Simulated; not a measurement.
**PaGe₃ (AuCu3-type structure)**

Level of theory: DFT, PBEsol, scalar-relativistic, collinear spin; plane waves to 420 eV with PAW datasets, Γ-centred 8×8×8 mesh, 0.05 eV Gaussian smearing. The datasets are the program's generated set soft_2.

```
Pa Ge
1.0
     4.21345    0.00000    0.00000
     0.00000    4.21345    0.00000
     0.00000    0.00000    4.21345
Pa Ge
1 3
Direct
  0.00000 0.00000 0.00000
  0.00000 0.50000 0.50000
  0.50000 0.50000 0.00000
  0.50000 0.00000 0.50000
```

The structure was built from a prototype; whether the compound forms in it isn't claimed.

Magnetic state: non-magnetic, site spin moments none.

Q: Which orbitals carry the states at the Fermi level, and how many states are there?

A: Within 0.1 eV of it: Pa 5f 55 %, Ge 4p 31 %, Pa 6d 10 % (shares among the projected shells). The density of states at the Fermi level is about 2.8 states/eV per cell, averaged over 0.3 eV.

Density of states (tetrahedra, averaged over 0.4 eV; states/eV per cell of 4 atoms; energy in eV from the Fermi level; projections on Löwdin-orthogonalised atomic orbitals, summed over sites):

```
    E  total  Ge 4p  Pa 5f up  Pa 5f down  Pa 6d up  Pa 6d down
-5.65    0.1    0.0       0.0         0.0       0.0         0.0
-5.25    0.2    0.1       0.0         0.0       0.0         0.0
-4.85    0.8    0.5       0.0         0.0       0.1         0.1
-4.45    1.3    0.8       0.0         0.0       0.1         0.1
-4.05    1.2    0.7       0.0         0.0       0.1         0.1
-3.65    2.0    1.3       0.0         0.0       0.2         0.2
-3.25    3.1    1.8       0.0         0.0       0.5         0.5
-2.85    2.3    1.3       0.1         0.1       0.4         0.4
-2.45    3.7    2.1       0.1         0.1       0.5         0.5
-2.05    1.6    0.9       0.1         0.1       0.2         0.2
-1.65    2.7    1.4       0.2         0.2       0.3         0.3
-1.25    1.5    0.8       0.2         0.2       0.1         0.1
-0.85    2.3    1.0       0.4         0.4       0.2         0.2
-0.45    2.9    1.1       0.6         0.6       0.2         0.2
-0.05    2.9    0.9       0.8         0.8       0.1         0.1
 0.35    2.7    0.6       0.9         0.9       0.1         0.1
 0.75    3.4    0.5       1.4         1.4       0.1         0.1
 1.15   11.6    0.6       5.1         5.1       0.3         0.3
 1.55    8.2    0.6       3.2         3.2       0.5         0.5
 1.95    3.8    0.6       1.1         1.1       0.2         0.2
 2.35    4.0    0.9       1.0         1.0       0.3         0.3
```

With 55 valence electrons in the calculation's cell and no magnetic order, the bands, two electrons each, can't all be full or empty: band theory demands a metal. (Only strong correlation, outside this picture, could make a Mott insulator of it.)

No spin–orbit coupling, a notable omission for heavy elements. The starting moments died out; a magnetic state reached from other starts isn't excluded.

The run behind this (4 atoms in its input, 2 SCF iterations) took 4.3 s (wall time) on 4 threads (processor not recorded). The program was a development build.
